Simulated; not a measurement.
Relaxed hypothetical Ag (simple cubic):

```yaml
crystal:
  lattice:
    - [5.50068, 0.00000, 0.00000]
    - [0.00000, 2.75034, 0.00000]
    - [0.00000, 0.00000, 2.75034]
  atoms:
    - { symbol: Ag, position: [0.00000, 0.00000, 0.00000] }
    - { symbol: Ag, position: [0.50000, 0.00000, 0.00000] }
```

Two modes at X = (0.5, 0.0, 0.0) (DFPT: 45i cm⁻¹ and 166 cm⁻¹) are frozen in together at fixed cell: atom i moves by Q₁·u₁ + Q₂·u₂. The undisplaced cell, held in its symmetry, isn't the lowest point of the map. (q is in reciprocal vectors of the primitive cell; the cell shown is doubled to hold the pattern.)

| atom | u₁ | u₂ |
|---|---|---|
| Ag1 | (0.000, 0.000, 1.000) | (1.000, 0.000, 0.000) |
| Ag2 | (0.000, 0.000, -1.000) | (-1.000, 0.000, 0.000) |

Calculation: PBE (plane waves to 420 eV, PAW, scalar-relativistic). k mesh 7×14×14 (Γ-centred), Fermi-Dirac smearing 0.05 eV. Energies are smeared free energies. With partly filled bands, energies and forces of such displacements shift with the k mesh and the smearing. Ag was placed on the given prototype; in this space group it isn't among the measured cells at hand, so it is a hypothetical phase, unless it forms under other conditions; the measured ambient cells at hand have space group No. 225. Ag was relaxed with its symmetry unable to fall. The last digit holds for this mesh only.

Changes of ΔE (meV/cell) from the point Q₁ = 0.000 Å, Q₂ = 0.000 Å when one coordinate moves alone (two changes are said to add if the coupling is within 5 % of the smaller one, nearly so within 20 %):

```json
[
 {"point": "Q₁ = 0.000 Å, Q₂ = -0.090 Å", "change": "92.9"},
 {"point": "Q₁ = 0.000 Å, Q₂ = -0.060 Å", "change": "40.0"},
 {"point": "Q₁ = 0.000 Å, Q₂ = -0.030 Å", "change": "9.8"},
 {"point": "Q₁ = -0.594 Å, Q₂ = 0.000 Å", "change": "-134.5"},
 {"point": "Q₁ = -0.396 Å, Q₂ = 0.000 Å", "change": "-89.5"},
 {"point": "Q₁ = -0.198 Å, Q₂ = 0.000 Å", "change": "-28.9"},
 {"point": "Q₁ = 0.198 Å, Q₂ = 0.000 Å", "change": "-28.9"},
 {"point": "Q₁ = 0.396 Å, Q₂ = 0.000 Å", "change": "-89.5"},
 {"point": "Q₁ = 0.594 Å, Q₂ = 0.000 Å", "change": "-134.5"},
 {"point": "Q₁ = 0.000 Å, Q₂ = 0.030 Å", "change": "9.8"},
 {"point": "Q₁ = 0.000 Å, Q₂ = 0.060 Å", "change": "40.0"},
 {"point": "Q₁ = 0.000 Å, Q₂ = 0.090 Å", "change": "92.9"}
]
```

Question: What is the change at Q₁ = 0.396 Å, Q₂ = 0.060 Å, where both move, and how far is it from the sum?

Answer: The sum of the single changes is -89.5 + (40.0) = -49.5; the calculation gives -68.3, so the coupling contributes -18.8 (over 20 % of the smaller single change, not additive).

Question: Do the two effects add at Q₁ = -0.396 Å, Q₂ = 0.090 Å? Give the computed change.

Answer: The sum of the single changes is -89.5 + (92.9) = 3.4; the calculation gives -40.1, so the coupling contributes -43.5 (over 20 % of the smaller single change, not additive).

(A displaced cell: forces are minus the slopes of the energy, force constants its curvatures, and phonons follow from these.)
